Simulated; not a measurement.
According to r²SCAN in a plane-wave PAW code, Ca₃PN in the anti-perovskite structure (Pm-3m) relaxes to a = 4.699 Å. P has 12 nearest neighbours from 3.32 Å (cuboctahedral); N has 6 nearest neighbours from 2.35 Å (octahedral). Its formation energy from the elements is -1.22 eV/atom, with no fitted shifts.

The Kohn–Sham gap is 1.14 eV (direct). The valence maximum lies at Γ and the conduction minimum at Γ. HSE06 on the same cell gives 1.63 eV.

The bulk modulus is 686 kbar. Bader charges are Ca +1.40, P -2.15, N -2.05 e.

The workflow started from a Materials Project entry (that database holds measured and hypothetical structures alike); the Crystallography Open Database files this formula in space group No. 221, but the cells were not matched. Whether it is the stable phase at ambient conditions was not checked. The cell was relaxed with r²SCAN under the symmetry of its start; its stability against distortions is not shown here. The references are the lowest solids computed at this level, not always the standard phases (solids in place of the gases).

Potentials: the later of the program's two PAW sets.
